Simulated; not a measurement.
The relaxed structure here is a generated cell of TiC: the first start was made by placing the elements on the sites of a structure type, and the end was not matched to a known phase here, so it may be hypothetical. Known forms of TiC include space group No. 225.

One stationary structure of TiC. Computed with PBE (plane waves to 420 eV, PAW, scalar-relativistic).

```
CELL_PARAMETERS angstrom
      2.60418     0.00000     0.00000
      0.00000     2.60418     0.00000
      0.00000     0.00000     2.92061
ATOMIC_POSITIONS crystal
  C  0.50000 0.50000 0.50000
  Ti 0.00000 0.00000 0.00000
```

Determine the symmetry and give the standard cell with its independent sites.

Space group P4/mmm (No. 123); a = 2.6042 Å, b = 2.6042 Å, c = 2.9206 Å, α = 90.00°, β = 90.00°, γ = 90.00°

| atom | site | symmetry | x | y | z |
|---|---|---|---|---|---|
| C | 1d | 4/mmm | 0.5000 | 0.5000 | 0.5000 |
| Ti | 1a | 4/mmm | 0.0000 | 0.0000 | 0.0000 |

Give the shortest distances between elements (the closest pairs, up to four, under 3.6 Å).

C–Ti 2.35 Å; C–C 2.60 Å; Ti–Ti 2.60 Å.

```json
{
 "volume_per_atom": "9.90 Å³",
 "band_gap": "zero (metallic)",
 "Density of states at the Fermi level": "about 0.78 states/eV/atom (0.05 eV Fermi–Dirac broadening, 18×18×16 k-mesh)"
}
```

No spin polarisation in the result.

The run could not lower the symmetry of its start; a shaken copy of this end point relaxes with PBE to P6₃/mmc (No. 194), 1.01 eV/atom lower.
